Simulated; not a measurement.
CdAs2:
```cif
data_As4Cd2
_chemical_formula_sum 'Cd2 As4'
_space_group_name_H-M_alt 'P 1'
_space_group_IT_number 1
_cell_length_a 6.22802
_cell_length_b 6.22802
_cell_length_c 6.22802
_cell_angle_alpha 98.387
_cell_angle_beta 98.387
_cell_angle_gamma 135.096
loop_
_space_group_symop_operation_xyz
  'x, y, z'
loop_
_atom_site_label
_atom_site_type_symbol
_atom_site_fract_x
_atom_site_fract_y
_atom_site_fract_z
_atom_site_occupancy
Cd1 Cd 0.75000 0.25000 0.50000 1
Cd2 Cd 0.00000 0.00000 0.00000 1
As1 As 0.37500 0.56308 0.68808 1
As2 As 0.31308 0.12500 0.68808 1
As3 As 0.87500 0.68692 0.31192 1
As4 As 0.43692 0.62500 0.31192 1
```

Relaxed with PBE.

Question: Which orbitals make up the states near the band edges in DFT-PBE with PAW potentials?

Answer: Top 1 eV of the valence band: As 4p 88 %, outside the projected shells 5 %. Bottom 1 eV of the conduction band: Cd 5s 48 %, As 4p 30 %, As 4s 14 %, outside the projected shells 7 %. Projections are on Löwdin-orthogonalised atomic valence shells; empty p or d shells of many metals are not among them.

Question: Tabulate the density of states.

Answer: States/eV per cell of 6 atoms, in 0.25 eV bins, energy from the valence-band maximum.

```csv
E (eV),total,As 4p,Cd 5s,Cd 4d
-7.85,8.37,0.24,0.05,7.33
-7.60,1.58,0.12,0.03,0.98
-7.35,1.68,0.14,0.04,0.84
-7.10,3.01,0.31,0.03,1.20
-6.85,1.78,0.17,0.01,0.56
-6.60,0.00,0.00,0.00,0.00
-6.35,0.00,0.00,0.00,0.00
-6.10,0.00,0.00,0.00,0.00
-5.85,0.00,0.00,0.00,0.00
-5.60,0.00,0.00,0.00,0.00
-5.35,0.03,0.02,0.01,0.00
-5.10,1.01,0.65,0.31,0.03
-4.85,2.68,1.83,0.69,0.08
-4.60,3.49,2.52,0.76,0.09
-4.35,0.67,0.49,0.14,0.01
-4.10,2.32,1.74,0.40,0.04
-3.85,3.06,2.31,0.53,0.06
-3.60,2.82,2.30,0.30,0.05
-3.35,2.80,2.38,0.14,0.05
-3.10,1.49,1.26,0.09,0.03
-2.85,2.70,2.26,0.22,0.05
-2.60,4.16,3.40,0.46,0.06
-2.35,3.07,2.54,0.29,0.04
-2.10,4.67,3.91,0.35,0.07
-1.85,5.46,4.47,0.45,0.08
-1.60,4.60,3.75,0.34,0.06
-1.35,2.23,1.84,0.14,0.03
-1.10,3.21,2.71,0.13,0.06
-0.85,5.60,4.91,0.12,0.09
-0.60,5.94,5.29,0.07,0.13
-0.35,1.61,1.42,0.01,0.04
-0.10,0.39,0.34,0.00,0.01
0.15,0.00,0.00,0.00,0.00
0.40,0.07,0.02,0.04,0.00
0.65,0.23,0.06,0.12,0.00
0.90,0.44,0.13,0.21,0.00
1.15,0.94,0.36,0.36,0.00
1.40,2.55,1.25,0.68,0.01
1.65,1.82,0.89,0.50,0.01
1.90,2.82,1.63,0.50,0.01
2.15,3.52,2.25,0.42,0.02
2.40,4.58,2.99,0.47,0.02
2.65,3.64,2.26,0.36,0.02
2.90,3.42,2.18,0.34,0.01
3.15,3.48,2.05,0.41,0.01
3.40,3.65,2.06,0.42,0.01
3.65,4.52,2.37,0.58,0.01
3.90,4.51,2.38,0.62,0.01
4.15,2.27,1.20,0.27,0.01
4.40,5.16,2.58,0.45,0.01
4.65,2.52,1.05,0.09,0.00
4.90,4.31,1.50,0.19,0.01
```

Space group I4_122. The first step of the workflow began from a Materials Project structure, measured or hypothetical; the Crystallography Open Database copy checked does not list it. Its standing as an ambient phase is unchecked. The cell was relaxed with PBE under the symmetry of its start; its stability against distortions is not shown here. Spin–orbit coupling is left out wherever it is not named.

Potentials: the earlier of the program's two PAW sets.
